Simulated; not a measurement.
C:
```
C
1.0
    1.23238     0.71151     6.96128
   -1.23238     0.71151     6.96128
    0.00000    -1.42302     6.96128
C
4
Direct
  0.91903   0.91903   0.91903
  0.08097   0.08097   0.08097
  0.25234   0.25234   0.25234
  0.74766   0.74766   0.74766
```

Relaxed with PBE+D3(BJ). Special points in fractions of this cell's reciprocal vectors: Γ (0.000, 0.000, 0.000); T (0.500, 0.500, 0.500); H2 (0.826, 0.174, 0.500); H0 (0.500, -0.174, 0.174); L (0.500, 0.000, 0.000); S0 (0.337, -0.337, 0.000); S2 (0.663, 0.000, 0.337); F (0.500, 0.000, 0.500).

**Question.** List the band energies nearest the Fermi level at these points for the unnamed program at the PBE+D3(BJ) level (PAW).

**Answer.** In eV from the Fermi level; about four levels below and three above (degenerate sets whole), none deeper than 8.9 eV; points with the same levels are listed once.

```
k                     below                above
--  -----------------------  -------------------
Γ   -3.06 -3.06 -3.06 -3.06       3.96 8.32 8.32
T   -3.07 -3.07 -3.05 -3.05  6.09 6.60 8.30 8.30
H2        -0.35 -0.31 -0.05      0.58 9.78 11.24
L   -6.45 -6.44 -2.81 -1.99       1.21 2.18 7.33
S0              -0.39 -0.24       0.01 0.49 9.78
F   -6.47 -6.43 -2.49 -2.35       1.52 1.81 7.21
```

Space group R-3m. The first step of the workflow began from a Materials Project structure, measured or hypothetical; the Crystallography Open Database files this formula in space group No. 166, but the cells were not matched. It is not the phase usual at ambient conditions (space group No. 194, 227). The PBE+D3(BJ) relaxation kept the symmetry of its start; its stability against distortions is not shown here. The Fermi level of a semimetal is unsure by some 0.05 eV on such meshes.

Potentials: the later of the program's two PAW sets.
